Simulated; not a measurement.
CsCo2As2:
```cif
data_As4Co4Cs2
_chemical_formula_sum 'Cs2 Co4 As4'
_space_group_name_H-M_alt 'I4/mmm'
_space_group_IT_number 139
_space_group_name_Hall '-I 4 2'
_cell_length_a 3.77766
_cell_length_b 3.77766
_cell_length_c 15.04623
_cell_angle_alpha 90.000
_cell_angle_beta 90.000
_cell_angle_gamma 90.000
loop_
_atom_site_label
_atom_site_type_symbol
_atom_site_symmetry_multiplicity
_atom_site_Wyckoff_symbol
_atom_site_fract_x
_atom_site_fract_y
_atom_site_fract_z
_atom_site_occupancy
Cs1 Cs 2 a 0.00000 0.00000 0.00000 1
Co1 Co 4 d 0.00000 0.50000 0.25000 1
As1 As 4 e 0.00000 0.00000 0.33594 1
```
(The calculation used a cell of 5 atoms; values per cell refer to that cell.)

Relaxed with r²SCAN.

Problem. Which orbitals make up the states near the Fermi level in DFT-r²SCAN with PAW potentials?

Solution. Within 0.5 eV of the Fermi level: Co 3d 61 %, As 4p 31 %, outside the projected shells 5 %. Projections are on Löwdin-orthogonalised atomic valence shells; empty p or d shells of many metals are not among them.

Problem. Tabulate the density of states.

Solution. States/eV per cell of 5 atoms, in 0.25 eV bins, energy from the Fermi level.

```
E (eV)  total  Co 3d  As 4p  Co 4s
------  -----  -----  -----  -----
-7.85    0.00   0.00   0.00   0.00
-7.60    0.00   0.00   0.00   0.00
-7.35    0.00   0.00   0.00   0.00
-7.10    0.00   0.00   0.00   0.00
-6.85    0.00   0.00   0.00   0.00
-6.60    0.00   0.00   0.00   0.00
-6.35    0.00   0.00   0.00   0.00
-6.10    0.00   0.00   0.00   0.00
-5.85    0.61   0.13   0.33   0.13
-5.60    1.80   0.42   0.94   0.35
-5.35    3.50   0.69   2.00   0.52
-5.10    3.94   0.82   2.24   0.47
-4.85    3.33   0.82   1.81   0.29
-4.60    1.84   0.55   1.00   0.11
-4.35    1.06   0.44   0.49   0.03
-4.10    2.92   1.43   1.30   0.04
-3.85    8.96   4.26   4.27   0.09
-3.60    8.60   3.54   4.64   0.07
-3.35    5.96   2.63   3.08   0.03
-3.10    5.07   2.67   2.21   0.02
-2.85    2.68   1.85   0.75   0.01
-2.60    2.33   2.08   0.15   0.01
-2.35    4.93   4.43   0.18   0.01
-2.10    3.55   3.18   0.17   0.00
-1.85    4.53   4.03   0.27   0.00
-1.60   10.16   9.37   0.44   0.03
-1.35   11.14  10.06   0.67   0.05
-1.10    7.12   6.05   0.68   0.07
-0.85    2.16   1.61   0.42   0.02
-0.60    1.45   0.97   0.40   0.00
-0.35    1.07   0.60   0.39   0.01
-0.10    1.40   0.78   0.49   0.02
0.15     3.76   2.48   1.00   0.08
0.40     4.48   2.64   1.39   0.09
0.65     4.84   2.29   1.83   0.08
0.90     4.33   1.93   1.80   0.05
1.15     2.78   1.21   1.24   0.02
1.40     1.98   0.81   0.94   0.01
1.65     1.53   0.58   0.76   0.00
1.90     1.33   0.45   0.69   0.00
2.15     1.23   0.37   0.63   0.01
2.40     1.26   0.38   0.73   0.00
2.65     0.95   0.17   0.33   0.01
2.90     1.64   0.10   0.15   0.03
3.15     1.76   0.08   0.11   0.04
3.40     1.43   0.06   0.08   0.05
3.65     1.58   0.07   0.10   0.08
3.90     2.21   0.09   0.11   0.15
4.15     1.88   0.07   0.07   0.08
4.40     2.63   0.08   0.08   0.17
4.65     3.73   0.10   0.13   0.35
4.90     3.63   0.09   0.13   0.28
```

The first step of the workflow began from a Materials Project structure, measured or hypothetical; the Crystallography Open Database copy checked does not list it. Whether it is the stable phase at ambient conditions was not checked. The cell was relaxed with r²SCAN under the symmetry of its start; its stability against distortions is not shown here. The run is not spin-polarised. Scalar-relativistic: spin–orbit coupling is off unless named, which matters more the heavier the elements.

Potentials: the later of the program's two PAW sets.
